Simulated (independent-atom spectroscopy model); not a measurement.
Simulated survey. Each area is atoms × Dirac-Hartree-Slater cross section × dipole angular factor (unpolarised light) × TPP-2M mean free path, with flat transmission and tabulated elemental binding energies, so there are no chemical shifts. The TPP-2M gap parameter is set to 0, which shortens the paths if the solid is an insulator. Listed are full shells bound by more than 14 eV, with kinetic energy above 150 eV and area above 1 % of the strongest (a doublet is listed only if both partners pass the cuts on binding and kinetic energy, and then whole if its stronger partner passes 1 %); Auger lines and the 2s levels of N, O and F are left out, and shallow levels are bands in real solids. Conditions: photon energy 1253.6 eV, 90° between source and analyser; density 15.368 g/cm³.

Problem. Every element of the compound shows at least one peak. Which elements are present, and in what ratio?

```
binding energy (eV)  relative intensity
               24.1                 2.8
               30.8                 1.3
               49.3                 1.5
               57.2                10.1
               74.2                 4.1
               83.9               100.0
               87.6                78.1
              107.2                 4.5
              160.0                53.1
              308.2                16.8
              335.1                84.4
              343.5                 7.1
              353.2                54.6
              432.4                 6.2
              546.3                34.9
              642.7                10.5
              762.1                 9.8
```

In this model the signal per atom, relative to the largest, is 1.00 for the peak at 160.0, 0.942 for the peak at 83.9.

Solution. HoAu₂. Assignments: 24.1 Ho 5p3/2, 30.8 Ho 5p1/2, 49.3 Ho 5s, 57.2 Au 5p3/2, 74.2 Au 5p1/2, 83.9 Au 4f7/2, 87.6 Au 4f5/2, 107.2 Au 5s, 160.0 Ho 4d, 308.2 Ho 4p3/2, 335.1 Au 4d5/2, 343.5 Ho 4p1/2, 353.2 Au 4d3/2, 432.4 Ho 4s, 546.3 Au 4p3/2, 642.7 Au 4p1/2, 762.1 Au 4s. Intensity over signal per atom gives Ho 53.1/1.00 ≈ 53, Au 100.0/0.942 ≈ 110, in the ratio 1 : 2.
